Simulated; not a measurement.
C:
```cif
data_C6
_chemical_formula_sum 'C6'
_space_group_name_H-M_alt 'P 1'
_space_group_IT_number 1
_cell_length_a 2.58223
_cell_length_b 2.58223
_cell_length_c 5.96897
_cell_angle_alpha 90.000
_cell_angle_beta 90.000
_cell_angle_gamma 90.000
loop_
_space_group_symop_operation_xyz
  'x, y, z'
loop_
_atom_site_label
_atom_site_type_symbol
_atom_site_fract_x
_atom_site_fract_y
_atom_site_fract_z
_atom_site_occupancy
C1 C 0.00000 0.00000 0.75000 1
C2 C 0.00000 0.00000 0.25000 1
C3 C 0.50000 0.00000 0.88792 1
C4 C 0.50000 0.00000 0.11208 1
C5 C 0.00000 0.50000 0.38792 1
C6 C 0.00000 0.50000 0.61208 1
```

Relaxed with PBEsol.

Decompose the optical modes at the zone centre into irreducible representations, and say which are infrared and Raman allowed.

Point group 4/mmm: Γ_opt = A1g + A2u + 2B1g + B2u + 3Eg + 2Eu. Infrared: A2u, Eu. Raman: A1g, B1g, Eg.

Assign frequencies (DFPT, plane-wave PAW PBEsol).

Eg 385, Eu 602, Eg 757, B2u 907, B1g 942, Eu 1115, Eg 1190, A2u 1216, B1g 1526, A1g 1659 cm⁻¹.

Subscripts of B labels follow the axes of the standard setting.

Space group P4_2/mmc. The start of the workflow was typed in or built on a structure type; neither database checked (COD, Materials Project) lists it. It is not the phase usual at ambient conditions (space group No. 194, 227). Symmetry was held in the PBEsol relaxation; of distortions, only those at the zone centre were tested. As this level gives no gap, phonon frequencies hold no LO–TO term and depend on the k-mesh and smearing (Fermi–Dirac, 0.1 eV here).

Potentials: the earlier of the program's two PAW sets. The files were generated under PBE; for other functionals the program regenerates the frozen cores, and for LDA and PBEsol the local potential too.
